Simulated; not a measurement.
## The Li–Cr system

Level of theory: DFT PBE, scalar-relativistic, plane waves, PAW. Settings: cutoff 420 eV, Γ-centred meshes spaced at most about 0.3 Å⁻¹, and about 0.25 Å⁻¹ or finer for metals (2π included), Gaussian smearing. Spin is collinear in cells that carry moments; the others ran without spin or lost their moments.

Formation energies are uncorrected and refer to the elements' standard structures at the same level.

These are static total energies at zero pressure. A magnetic state wasn't ruled out in cells without spin, among them LiCr3 Pm-3n. Another magnetic order may lie lower.

Database cells and invented structures were relaxed alike (other known phases may be missing); the table has the lowest at each composition. The lowest database cell of Li (-0.004) lies slightly below the reference, and the hull starts from that value.

| phase | lowest structure | reached from | V (Å³/atom) | ΔE_f (eV/atom) | above hull (eV/atom) | gap on mesh (eV) | sum of site moments (μB/atom) |
| --- | --- | --- | --- | --- | --- | --- | --- |
| Li3Cr | Fm-3m (No. 225) | BiF3 (D0_3) type (Fm-3m) | 18.4 | 0.415 | 0.418 | 0.00 | 1.04 |
| Li2Cr | I4/mmm (No. 139) | MoSi2 (C11b) type (I4/mmm) | 17.7 | 0.533 | 0.536 | 0.00 | 1.31 |
| LiCr | Pm-3m (No. 221) | CaPd type (Pm-3m) | 17.3 | 0.844 | 0.846 | 0.00 | 1.99 |
| LiCr3 | Pm-3n (No. 223) | A15 type (Pm-3n) | 11.4 | 0.495 | 0.496 | 0.00 | - |

No compound lies below the elements; the nearest is Li3Cr at 0.415 eV/atom.

Li3Cr in this cell would release 0.42 eV/atom by parting into 75.0 % Li + 25.0 % Cr (shares of atoms). LiCr3 in this cell would release 0.50 eV/atom by parting into 25.0 % Li + 75.0 % Cr (shares of atoms). Li2Cr in this cell would release 0.54 eV/atom by parting into 66.7 % Li + 33.3 % Cr (shares of atoms). Some structure types and database cells were kept out of the candidates from the start, so a known form may be missing.
